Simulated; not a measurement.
In14O24Sn2:
Space group C2/c (No. 15); a = 14.583 Å, b = 10.331 Å, c = 10.324 Å, α = γ = 90.00°, β = 134.87°

```json
[
 {"atom": "In", "site": "4b", "symmetry": "-1", "x": "0.0000", "y": "0.5000", "z": "0.0000"},
 {"atom": "In", "site": "4e", "symmetry": "2", "x": "0.0000", "y": "0.2169", "z": "0.2500"},
 {"atom": "In", "site": "8f", "symmetry": "1", "x": "0.2506", "y": "0.0017", "z": "0.0338"},
 {"atom": "In", "site": "8f", "symmetry": "1", "x": "0.2168", "y": "0.2511", "z": "0.2167"},
 {"atom": "In", "site": "4e", "symmetry": "2", "x": "0.0000", "y": "0.7163", "z": "0.2500"},
 {"atom": "O", "site": "8f", "symmetry": "1", "x": "0.1288", "y": "0.1350", "z": "0.5367"},
 {"atom": "O", "site": "8f", "symmetry": "1", "x": "0.4108", "y": "0.3703", "z": "0.0453"},
 {"atom": "O", "site": "8f", "symmetry": "1", "x": "0.0988", "y": "0.3658", "z": "0.2393"},
 {"atom": "O", "site": "8f", "symmetry": "1", "x": "0.1353", "y": "0.0895", "z": "0.2659"},
 {"atom": "O", "site": "8f", "symmetry": "1", "x": "0.3656", "y": "0.1393", "z": "0.2703"},
 {"atom": "O", "site": "8f", "symmetry": "1", "x": "0.1387", "y": "0.4024", "z": "0.0061"},
 {"atom": "Sn", "site": "4a", "symmetry": "-1", "x": "0.0000", "y": "0.0000", "z": "0.0000"}
]
```
(The calculation used a cell of 40 atoms; values per cell refer to that cell.)

This is the PBE-relaxed structure.

**Question.** All from plane-wave PAW PBE, unless another level is named. Give the electronic character.

**Answer.** metallic (no gap).

**Question.** And the density of states at the Fermi level?

**Answer.** 0.04 states/eV per atom (mean over ±0.08 eV).

**Question.** What about the formation energy from the elements (no fitted shifts)?

**Answer.** -1.52 eV/atom.

The start of the workflow was typed in or built on a structure type; neither database checked (COD, Materials Project) lists it. Its standing as an ambient phase is unchecked. The PBE relaxation kept the symmetry of its start; its stability against distortions is not shown here. A small band overlap can be real or an error of a semilocal functional. The references are the lowest solids computed at this level, not always the standard phases (solids in place of the gases). Scalar-relativistic: spin–orbit coupling is off unless named, which matters more the heavier the elements.

Potentials: the later of the program's two PAW sets.
